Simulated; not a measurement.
In DFT-PBE with PAW potentials, TePb in the zinc blende structure (F-43m) relaxes to a = 7.336 Å. Pb has 4 nearest neighbours from 3.18 Å (tetrahedral); Te has 4 nearest neighbours from 3.18 Å (tetrahedral). Against the elements it lies at -0.22 eV/atom, with no fitted shifts.

It is gapped at this level: 0.64 eV (indirect). The valence maximum lies at W and the conduction minimum at X (3 equivalent valleys). Gap from PBE with spin–orbit coupling: about 0.29 eV on the mesh and path. The electron mass is 0.37, 0.37, 2.4 mₑ (principal values). The hole mass is 0.47 mₑ (isotropic).

The bulk modulus is 24.4 GPa.

The start of the workflow was typed in or built on a structure type; neither database checked (COD, Materials Project) lists it. It is not the phase usual at ambient conditions (space group No. 225). The cell was relaxed with PBE under the symmetry of its start; its stability against distortions is not shown here. The references are the lowest solids computed at this level, not always the standard phases. Spin–orbit coupling is left out wherever it is not named.

Potentials: the earlier of the program's two PAW sets.
